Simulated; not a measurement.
A starting guess for MgSe:

```xyz
2
Lattice="0.0000 2.9721 2.9721 2.9721 0.0000 2.9721 2.9721 2.9721 0.0000" Properties=species:S:1:pos:R:3 pbc="T T T"
Se     4.4581     4.4581     4.4581
Mg     0.0000     0.0000     0.0000
```

Question: What pressure does plane-wave PAW PBEsol find here?

Answer: -0.2 GPa.

Question: Cell and atoms are relaxed under the start's symmetry. What changes?

Answer: The volume shrinks by 0.3 % and the energy changes by 0 meV/atom; space group F-43m. Structure at the end of this first relaxation, on a coarse k-mesh:
```xyz
2
Lattice="0.0000 2.9689 2.9689 2.9689 0.0000 2.9689 2.9689 2.9689 0.0000" Properties=species:S:1:pos:R:3 pbc="T T T"
Se     4.4533     4.4533     4.4533
Mg     0.0000     0.0000     0.0000
```

A made-up cell: these elements were put on the sites of a structure type; the Crystallography Open Database copy checked does not list it. COD files the formula under space group No. 225, so this cell is another polymorph or a model. Its standing as an ambient phase is unchecked. The cell was relaxed with PBEsol under the symmetry of its start; whether a distortion lowers the energy is not shown.

Potentials: the later of the program's two PAW sets.
